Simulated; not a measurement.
CeO2:
Space group P4₂/mnm (No. 136); a = 5.025 Å, b = 5.025 Å, c = 3.592 Å, α = 90.00°, β = 90.00°, γ = 90.00°

```csv
atom,site,symmetry,x,y,z
Ce,2a,m.mm,0.0000,0.0000,0.0000
O,4f,m.2m,0.3129,0.3129,0.0000
```

Relaxed at zero pressure with LDA (plane waves, PAW).

The volume is raised by 9 % and shape and atoms relax at that volume. What pressure results, and how do the axes share the change?

-9.8 GPa; a 4.4 %, b 4.4 %, c 0.0 %; the energy rises by 46 meV/atom.

The gap sampled on the k-mesh is 2.21 eV before. And after?

1.87 eV.

Give the new structure.


Space group P4₂/mnm (No. 136); a = 5.2473 Å, b = 5.2473 Å, c = 3.5910 Å, α = 90.00°, β = 90.00°, γ = 90.00°

```csv
atom,site,symmetry,x,y,z
Ce,2a,m.mm,0.0000,0.0000,0.0000
O,4f,m.2m,0.3161,0.3161,0.0000
```

The phase is kept; no other phase was compared at this pressure.

Space group P4_2/mnm (rutile). The first step of the workflow began from a Materials Project structure, measured or hypothetical; the Crystallography Open Database copy checked does not list it. It is not the phase usual at ambient conditions (space group No. 225). The cell was relaxed with LDA under the symmetry of its start; phonons on a q-mesh show weakly imaginary modes. No spin polarisation was allowed. The 4f shell is in the valence. No Hubbard U is applied. Spin–orbit coupling is left out wherever it is not named.

Potentials: the later of the program's two PAW sets.
